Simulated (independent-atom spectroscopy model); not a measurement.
**Na₃ErCl₆: calculated X-ray and electron spectroscopy data**

Density 3.026 g/cm³ (from a DFT-relaxed cell); formula mass 449 g/mol; mass fractions Na 15.4 %, Er 37.3 %, Cl 47.4 %.

**X-ray fluorescence.** Calculated with the Sherman equation for a thick sample under monochromatic light: primary fluorescence only, ideal detector. Only a fixed set of main lines is modelled (Kα, Kβ; from Sc Lℓ, Lη, Lα, Lβ1-4,6,15, Lγ1-3; from Gd Mα and Mβ, which are rough), and Siegbahn partners within 80 eV are merged at their weighted mean. Lines under 1 keV or 0.3 % are left out.

Conditions: 20.216 keV photons, incidence 45°, take-off 45° from the surface.

| energy (keV) | assignment | relative intensity | depth (μm) |
| --- | --- | --- | --- |
| 1.405 | Er Mα1,2 | 1.3 | 1.4 |
| 1.449 | Er Mβ | 0.32 | 0.91 |
| 2.622 | Cl Kα1,2 | 4.0 | 2.3 |
| 2.816 | Cl Kβ1,3 | 0.38 | 2.7 |
| 6.151 | Er Lℓ | 3.2 | 10 |
| 6.944 | Er Lα1,2 | 100.0 | 13 |
| 7.058 | Er Lη | 1.8 | 14 |
| 7.745 | Er Lβ4 | 17.3 | 17 |
| 7.811 | Er Lβ1 | 82.7 | 17 |
| 7.909 | Er Lβ6 | 1.4 | 18 |
| 7.939 | Er Lβ3 | 24.9 | 18 |
| 8.189 | Er Lβ2,15 | 24.6 | 19 |
| 9.088 | Er Lγ1 | 12.7 | 15 |
| 9.412 | Er Lγ2,3 | 7.9 | 13 |

The depth is the 1/e sampling depth of each line in this geometry.

**Electron-excited X-ray lines.** Calculated thin-foil intensities (RBEB ionisation, xraylib yields and rates) for an ideal detector. Only a fixed set of main lines is modelled (Kα, Kβ; from Sc Lℓ, Lη, Lα, Lβ1-4,6,15, Lγ1-3; from Gd Mα and Mβ, which are rough), and Siegbahn partners within 80 eV are merged at their weighted mean. Lines under 0.5 % are left out.

Conditions: 120 keV beam, spectrum up to 40 keV.

```csv
energy (keV),assignment,relative intensity
1.041,"Na Kα1,2",37.9
1.405,"Er Mα1,2",20.9
1.449,Er Mβ,7.2
2.622,"Cl Kα1,2",100.0
2.816,"Cl Kβ1,3",8.1
6.151,Er Lℓ,0.68
6.944,"Er Lα1,2",15.7
7.745,Er Lβ4,1.3
7.811,Er Lβ1,6.8
7.939,Er Lβ3,1.8
8.189,"Er Lβ2,15",2.7
9.088,Er Lγ1,1.2
9.412,"Er Lγ2,3",0.75
```

**Photoelectron survey.** Simulated without chemical shifts from Dirac-Slater cross sections, dipole angular factors and TPP-2M paths; analyser transmission is flat. The TPP-2M gap parameter is set to 0, which shortens the paths if the solid is an insulator. Listed are full shells bound by more than 14 eV, with kinetic energy above 150 eV and area above 1 % of the strongest (a doublet is listed only if both partners pass the cuts on binding and kinetic energy, and then whole if its stronger partner passes 1 %); Auger lines and the 2s levels of N, O and F are left out, and shallow levels are bands in real solids.

Conditions: photon energy 1486.7 eV, 90° between source and analyser.

Peaks as binding energy (eV) (assignment, relative intensity): 18.0 (Cl 3s, 10.8), 24.7 (Er 5p3/2, 5.3), 30.5 (Na 2p, 4.5), 31.4 (Er 5p1/2, 2.6), 50.6 (Er 5s, 2.8), 63.5 (Na 2s, 12.2), 167.6 (Er 4d, 100.0), 200.0 (Cl 2p3/2, 69.0), 202.0 (Cl 2p1/2, 35.3), 270.0 (Cl 2s, 86.6), 320.2 (Er 4p3/2, 34.0), 366.2 (Er 4p1/2, 14.7), 449.8 (Er 4s, 12.5), 1070.8 (Na 1s, 99.0).
